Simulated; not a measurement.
Sc$_{2}$CTe$_{2}$:
```yaml
crystal:
  lattice:
    - [3.41759, 0.00000, 0.00000]
    - [-1.70879, 2.95972, 0.00000]
    - [0.00000, 0.00000, 40.00000]
  atoms:
    - { symbol: Te, position: [0.33333, 0.66667, 0.41252] }
    - { symbol: Sc, position: [0.66667, 0.33333, 0.46975] }
    - { symbol: C, position: [0.00000, 0.00000, 0.50000] }
    - { symbol: Sc, position: [0.33333, 0.66667, 0.53025] }
    - { symbol: Te, position: [0.66667, 0.33333, 0.58748] }
```
Free-standing layer in the xy plane with vacuum along z and no interaction between images.

In-plane strain on the r²SCAN+D4-relaxed layer, atoms relaxed; DFT-r²SCAN+D4 with PAW potentials. Strained cells keep their symmetry and size, so buckling under compression is not allowed; words on stability below refer to the unstrained layer.

| strain x / y (%) | ΔE (meV/atom) | tension xx (N/m) | tension yy (N/m) | thickness (Å) | work function (eV) |
|---|---|---|---|---|---|
| -2 / -2 | 11.3 | -4.62 | -4.62 | 7.07 | 4.69 |
| -1 / 0 | 0.7 | -1.05 | -1.19 | 7.01 | 4.86 |
| 0 / 0 | 0.0 | 0.00 | 0.00 | 7.00 | 4.91 |
| 1 / 0 | [?] | [?] | [?] | [?] | [?] |
| 2 / 2 | [?] | [?] | [?] | [?] | [?] |
| 4 / 4 | 39.9 | 7.28 | 7.28 | 6.87 | 5.32 |

### Question
Fill in the missing entries.

### Answer

- 1 / 0, ΔE (meV/atom): 0.6
- 1 / 0, tension xx (N/m): 0.95
- 1 / 0, tension yy (N/m): 1.13
- 1 / 0, thickness (Å): 6.98
- 1 / 0, work function (eV): 4.97
- 2 / 2, ΔE (meV/atom): 10.4
- 2 / 2, tension xx (N/m): 3.96
- 2 / 2, tension yy (N/m): 3.96
- 2 / 2, thickness (Å): 6.93
- 2 / 2, work function (eV): 5.12

Space group P-3m1 (M2XT2 MXene (fcc sites)-type). The layer was typed in or built on a layer type; whether it exists free-standing was not checked. The cell was relaxed with r²SCAN+D4 under the symmetry of its start; under strain along x alone the tension along y changes more than that along x, so C12 exceeds C11 and this hexagonal layer is unstable against in-plane shear. The values are for a structure held by symmetry, not for a minimum. No spin polarisation was allowed. Scalar-relativistic: spin–orbit coupling is off unless named, which matters more the heavier the elements.

Potentials: the later of the program's two PAW sets.
